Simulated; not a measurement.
Relaxed structure of SiH3N(CH3)2 on the (110) surface of Si, its top face closed with H, its bottom face closed with F, one molecule per 83.1 Å² (the molecule's atoms stand last):

```yaml
crystal:
  lattice:
    - [7.66719, 0.00000, 0.00000]
    - [0.00000, 10.84304, 0.00000]
    - [0.00000, 0.00000, 30.37894]
  atoms:
    - { symbol: Si, position: [0.25000, 0.50000, 0.30700] }
    - { symbol: Si, position: [0.25000, 0.00000, 0.30700] }
    - { symbol: Si, position: [0.75000, 0.50000, 0.30700] }
    - { symbol: Si, position: [0.75000, 0.00000, 0.30700] }
    - { symbol: Si, position: [0.50000, 0.62500, 0.30700] }
    - { symbol: Si, position: [0.50000, 0.12500, 0.30700] }
    - { symbol: Si, position: [0.00000, 0.62500, 0.30700] }
    - { symbol: Si, position: [0.00000, 0.12500, 0.30700] }
    - { symbol: Si, position: [0.50000, 0.75000, 0.37010] }
    - { symbol: Si, position: [0.50000, 0.25000, 0.37010] }
    - { symbol: Si, position: [0.00000, 0.75000, 0.37010] }
    - { symbol: Si, position: [0.00000, 0.25000, 0.37010] }
    - { symbol: Si, position: [0.75000, 0.87500, 0.37010] }
    - { symbol: Si, position: [0.75000, 0.37500, 0.37010] }
    - { symbol: Si, position: [0.25000, 0.87500, 0.37010] }
    - { symbol: Si, position: [0.25000, 0.37500, 0.37010] }
    - { symbol: Si, position: [0.75011, 0.00076, 0.43264] }
    - { symbol: Si, position: [0.74985, 0.50012, 0.43311] }
    - { symbol: Si, position: [0.25003, 0.00019, 0.43302] }
    - { symbol: Si, position: [0.25031, 0.50025, 0.43302] }
    - { symbol: Si, position: [0.00022, 0.12492, 0.43302] }
    - { symbol: Si, position: [0.00017, 0.62443, 0.43296] }
    - { symbol: Si, position: [0.49983, 0.12484, 0.43300] }
    - { symbol: Si, position: [0.50013, 0.62518, 0.43320] }
    - { symbol: Si, position: [0.99981, 0.25034, 0.49599] }
    - { symbol: Si, position: [0.00060, 0.75040, 0.49574] }
    - { symbol: Si, position: [0.49961, 0.25032, 0.49592] }
    - { symbol: Si, position: [0.50047, 0.75139, 0.49614] }
    - { symbol: Si, position: [0.24977, 0.37432, 0.49584] }
    - { symbol: Si, position: [0.25001, 0.87485, 0.49600] }
    - { symbol: Si, position: [0.74971, 0.37413, 0.49598] }
    - { symbol: Si, position: [0.75116, 0.87441, 0.49511] }
    - { symbol: F, position: [0.25003, 0.41362, 0.26353] }
    - { symbol: F, position: [0.24998, 0.91338, 0.26359] }
    - { symbol: F, position: [0.74996, 0.41357, 0.26354] }
    - { symbol: F, position: [0.75004, 0.91382, 0.26347] }
    - { symbol: F, position: [0.50015, 0.71172, 0.26361] }
    - { symbol: F, position: [0.50007, 0.21146, 0.26354] }
    - { symbol: F, position: [0.99984, 0.71157, 0.26357] }
    - { symbol: F, position: [0.99993, 0.21146, 0.26354] }
    - { symbol: H, position: [0.99997, 0.16907, 0.53607] }
    - { symbol: H, position: [0.99891, 0.66975, 0.53598] }
    - { symbol: H, position: [0.49916, 0.16899, 0.53596] }
    - { symbol: H, position: [0.50189, 0.67038, 0.53626] }
    - { symbol: H, position: [0.25000, 0.45553, 0.53596] }
    - { symbol: H, position: [0.24837, 0.95636, 0.53601] }
    - { symbol: H, position: [0.74978, 0.45532, 0.53609] }
    - { symbol: H, position: [0.75456, 0.95920, 0.53425] }
    - { symbol: Si, position: [0.67102, 0.96954, 0.61684] }
    - { symbol: N, position: [0.61414, 0.98207, 0.67180] }
    - { symbol: C, position: [0.74735, 0.00432, 0.70485] }
    - { symbol: C, position: [0.44322, 0.02894, 0.68403] }
    - { symbol: H, position: [0.82618, 0.88654, 0.61406] }
    - { symbol: H, position: [0.71852, 0.08944, 0.59491] }
    - { symbol: H, position: [0.51705, 0.91729, 0.59320] }
    - { symbol: H, position: [0.70957, 0.96183, 0.73645] }
    - { symbol: H, position: [0.87178, 0.96314, 0.69458] }
    - { symbol: H, position: [0.76994, 0.10377, 0.71103] }
    - { symbol: H, position: [0.39968, 0.98662, 0.71518] }
    - { symbol: H, position: [0.44178, 0.13027, 0.68869] }
    - { symbol: H, position: [0.34695, 0.00588, 0.65856] }
```

These are results of DFT PBE+D3(BJ), scalar-relativistic, plane waves, PAW, not measurements. Settings: cutoff 420 eV, Γ-centred mesh 2×2×1 on the computed 61-atom cell, Gaussian smearing of 0.05 eV; no spin polarisation. A dipole correction removes the field between periodic images along c.

The slab and the molecular layer are also computed alone at these places.

Q: How does the adsorption energy per molecule split into interaction and deformation?

A: E_ads = -0.245 eV: interaction of the rigid parts -0.242 eV, deformation of the slab +0.008 eV, deformation of the molecule with its lateral interactions -0.011 eV.

Q: How much charge moves across the plane at z = 17.16 Å, midway between slab and molecule?

A: No net charge (under 0.01 e); half the integral of |Δρ| is 0.04 e.

Q: How does the density difference (whole less rigid parts, positive where electrons gather), summed over the plane, run along c?

A: (z (Å), Δρ (e/Å)): (6.05, 0.000), (6.33, 0.000), (6.61, 0.000), (6.89, 0.000), (7.17, 0.000), (7.45, 0.000), (7.74, 0.000), (7.88, 0.000), (8.16, 0.000), (8.44, 0.000), (8.72, 0.000), (9.00, 0.000), (9.28, 0.000), (9.56, 0.000), (9.85, 0.000), (10.13, 0.000), (10.41, 0.000), (10.69, 0.000), (10.97, 0.000), (11.25, 0.000), (11.53, 0.000), (11.67, 0.000), (11.95, 0.000), (12.24, 0.000), (12.52, 0.000), (12.80, 0.000), (13.08, 0.001), (13.36, 0.001), (13.64, 0.000), (13.92, -0.001), (14.20, -0.001), (14.49, -0.001), (14.77, 0.001), (15.05, 0.002), (15.33, 0.000), (15.47, -0.003), (15.75, -0.009), (16.03, -0.012), (16.31, -0.005), (16.60, 0.005), (16.88, 0.012), (17.16, 0.013), (17.44, 0.006), (17.72, -0.005), (18.00, -0.012), (18.28, -0.009), (18.56, 0.000), (18.85, 0.005), (19.13, 0.004), (19.27, 0.003), (19.55, 0.001), (19.83, 0.002), (20.11, 0.004), (20.39, -0.003), (20.67, -0.002), (20.96, 0.000), (21.24, 0.001), (21.52, 0.001), (21.80, 0.000), (22.08, 0.000), (22.36, 0.000), (22.64, 0.000), (22.92, 0.000), (23.07, 0.000), (23.35, 0.000), (23.63, 0.000), (23.91, 0.000), (24.19, 0.000), (24.47, 0.000), (24.75, 0.000)

Wall times, where recorded: PBE+D3(BJ) cell relaxation (2 atoms), 4.2 s on 2 threads; PBE+D3(BJ) single point (3 runs, 13 to 61 atoms), 7.4 to 56 s each on 4 threads; PBE+D3(BJ) relaxation (4 runs, 13 to 61 atoms), 38 s to 24 min each on 4 threads. They ran on AMD EPYC 7R43 (Zen 3) or Arm Neoverse V2. Launch command of the longest: `dft run input.yaml --threads 4 --pin off --max-ram 10240MiB --backend cpu --events-out ev --progress --plain --runs-dir out`. Each time covers all that its run computed. The hosts were shared, and the program was a development build.
